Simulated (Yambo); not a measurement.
Absorption of SrO2 (space group I4/mmm, No. 139) under isotropic strain of +1 % on all lattice vectors with and without the electron-hole interaction (Yambo, PBEsol bands; 10×10×10 mesh, 2 valence and 3 conduction bands, static screening with 26 bands and a 4 Ry block, scissor 2.28 eV, Tamm-Dancoff; field along x). Axes are Cartesian, with cell vectors (Å) (-1.77, 1.77, 3.34), (1.77, -1.77, 3.34), (1.77, 1.77, -3.34).

| E (eV) | Im ε, BSE | Im ε, independent quasiparticles |
|---|---|---|
| 2.41 | 0.02 | 0.01 |
| 2.51 | 0.02 | 0.01 |
| 2.61 | 0.02 | 0.01 |
| 2.71 | 0.02 | 0.01 |
| 2.81 | 0.03 | 0.01 |
| 2.91 | 0.03 | 0.01 |
| 3.01 | 0.05 | 0.01 |
| 3.12 | 0.07 | 0.01 |
| 3.22 | 0.11 | 0.01 |
| 3.32 | 0.19 | 0.01 |
| 3.42 | 0.21 | 0.01 |
| 3.52 | 0.13 | 0.01 |
| 3.62 | 0.08 | 0.01 |
| 3.72 | 0.06 | 0.01 |
| 3.82 | 0.05 | 0.01 |
| 3.92 | 0.05 | 0.02 |
| 4.02 | 0.04 | 0.02 |
| 4.12 | 0.05 | 0.02 |
| 4.22 | 0.05 | 0.02 |
| 4.32 | 0.05 | 0.02 |
| 4.42 | 0.06 | 0.02 |
| 4.52 | 0.07 | 0.02 |
| 4.62 | 0.09 | 0.03 |
| 4.72 | 0.12 | 0.03 |
| 4.82 | 0.18 | 0.03 |
| 4.92 | 0.29 | 0.04 |
| 5.02 | 0.36 | 0.04 |
| 5.13 | 0.41 | 0.05 |
| 5.23 | 0.39 | 0.06 |
| 5.33 | 0.33 | 0.08 |
| 5.43 | 0.29 | 0.12 |
| 5.53 | 0.28 | 0.18 |
| 5.63 | 0.30 | 0.29 |
| 5.73 | 0.33 | 0.42 |
| 5.83 | 0.36 | 0.53 |
| 5.93 | 0.40 | 0.51 |
| 6.03 | 0.42 | 0.49 |
| 6.13 | 0.46 | 0.46 |
| 6.23 | 0.51 | 0.40 |
| 6.33 | 0.59 | 0.35 |
| 6.43 | 0.63 | 0.31 |
| 6.53 | 0.70 | 0.27 |
| 6.63 | 0.74 | 0.23 |
| 6.73 | 0.90 | 0.20 |
| 6.83 | 1.11 | 0.19 |
| 6.93 | 1.49 | 0.17 |
| 7.03 | 2.14 | 0.16 |
| 7.14 | 3.15 | 0.15 |
| 7.24 | 5.07 | 0.15 |
| 7.34 | 6.73 | 0.15 |
| 7.44 | 5.95 | 0.17 |
| 7.54 | 3.69 | 0.18 |
| 7.64 | 2.36 | 0.21 |
| 7.74 | 1.54 | 0.24 |
| 7.84 | 1.20 | 0.29 |
| 7.94 | 1.02 | 0.35 |
| 8.04 | 0.90 | 0.42 |
| 8.14 | 0.98 | 0.57 |
| 8.24 | 1.04 | 0.81 |
| 8.34 | 1.16 | 1.17 |
| 8.44 | 1.28 | 1.55 |
| 8.54 | 1.07 | 2.06 |
| 8.64 | 0.98 | 2.58 |
| 8.74 | 0.79 | 2.70 |
| 8.84 | 0.65 | 2.71 |
| 8.94 | 0.50 | 2.82 |

The scissor comes from a G0W0 run whose convergence isn't established. Broadening 0.15 eV. The band window holds all transitions up to 9.0 eV. Fine structure above the onset can come from the mesh.

Geometry strained from the cell relaxed with PBEsol, atoms relaxed again; primitive cell a = 4.177 Å, b = 4.177 Å, c = 4.177 Å, α = 129.75°, β = 129.75°, γ = 73.81°.
